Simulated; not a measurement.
One crystal and one scan (energy over volume and axial ratio) at two levels, PBE (plane waves to 420 eV, PAW, scalar-relativistic) and r2SCAN (plane waves to 500 eV, PAW, scalar-relativistic), each from its own relaxed cell and on its own mesh.

The crystal is RbCl (rock salt); volume and axial ratio are varied about the relaxed values (subscript 0).

E stands for the smeared free energy. RbCl was relaxed with its symmetry unable to fall. Both scans cover V/V₀ from 0.920 to 1.080 and (c/a)/(c/a)₀ from 0.880 to 1.120.

| quantity | run 1 | run 2 |
|---|---|---|
| Lattice constant a (Å) | 6.614 | 6.698 |
| Band gap of the relaxed cell, no spin-orbit coupling (eV) | 5.55 | 4.84 |
| Shear modulus C′ = (C11 − C12)/2 (fit, atoms clamped) (GPa) | 17.6 | 13.2 |

Question: Which run is which level?

Answer: Run 2 is PBE, run 1 is r2SCAN. PBE gives the higher value for: lattice constant a. PBE gives the lower value for: band gap of the relaxed cell, no spin-orbit coupling; shear modulus C′.

(Under strain, the slope of the energy per volume gives the stress and its curvature an elastic modulus.)
